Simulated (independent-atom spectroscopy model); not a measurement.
NdHo₃S₆: ion backscattering

Material: NdHo₃S₆, density 5.905 g/cm³ (from a DFT-relaxed cell). Calculated for a thin film: kinematic factor at the mean atomic weight, Rutherford cross section in the laboratory frame with L'Ecuyer screening, area = atoms × cross section. Energy loss, isotope splitting and nuclear resonances are left out, resolution is ideal, and atoms about as light as the ion give no peak.

Conditions: 1 MeV ⁴He ions, scattering angle 165°.

```tsv
energy (keV)	assignment	relative intensity	kinematic factor	cross section (b/sr)
610	S	11.3	0.6105	1.33
897	Nd	26.8	0.8966	18.8
909	Ho	100.0	0.9090	23.4
```

Question: How do the shares of the listed intensity compare with the atomic fractions?

Answer: Ho: 72.4 % of the intensity, 30.0 % of the atoms; Nd: 19.4 % of the intensity, 10.0 % of the atoms; S: 8.2 % of the intensity, 60.0 % of the atoms. The Rutherford cross section grows roughly as Z².
